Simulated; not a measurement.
TlF:
```
CELL_PARAMETERS angstrom
      6.17303     0.00000     0.00000
      0.00000     5.61208     0.00000
      0.00000     0.00000     5.19053
ATOMIC_POSITIONS crystal
  Tl 0.25194 0.50608 0.25000
  Tl 0.74806 0.49392 0.75000
  Tl 0.25194 0.99392 0.75000
  Tl 0.74806 0.00608 0.25000
  F  0.86104 0.57236 0.25000
  F  0.13896 0.42764 0.75000
  F  0.86104 0.92764 0.75000
  F  0.13896 0.07236 0.25000
```

x, y and z are the axes in which the lattice vectors are written.

Question: Give the high-frequency dielectric tensor and the Born effective charge tensors of the independent atoms from DFPT, the unnamed program at the r²SCAN+D4 level (PAW).

Answer: 
ε∞:
```
3.93  0.00  0.00
0.00  3.95  0.00
0.00  0.00  4.00
```
Z* of atom 1 (Tl), rows: field, columns: displacement, in e:
```
1.88  0.19  0.00
0.10  1.67  0.00
0.00  0.00  1.73
```
Z* of atom 5 (F), rows: field, columns: displacement, in e:
```
-1.88   0.30   0.00
 0.33  -1.67   0.00
 0.00   0.00  -1.73
```

Static charges for comparison (Bader): Tl1 +0.80, F5 -0.80 e. Born charges measure polarisation by displacement and can exceed these by far.

Space group Pbcm. The workflow started from a Materials Project entry (that database holds measured and hypothetical structures alike); the Crystallography Open Database files this formula in space group No. 57, but the cells were not matched. Whether it is the stable phase at ambient conditions was not checked. Symmetry was held in the r²SCAN+D4 relaxation; its stability against distortions is not shown here. Scalar-relativistic: spin–orbit coupling is off unless named, which matters more the heavier the elements.

Potentials: the earlier of the program's two PAW sets. The files were generated under PBE; for other functionals the program regenerates the frozen cores, and for LDA and PBEsol the local potential too.
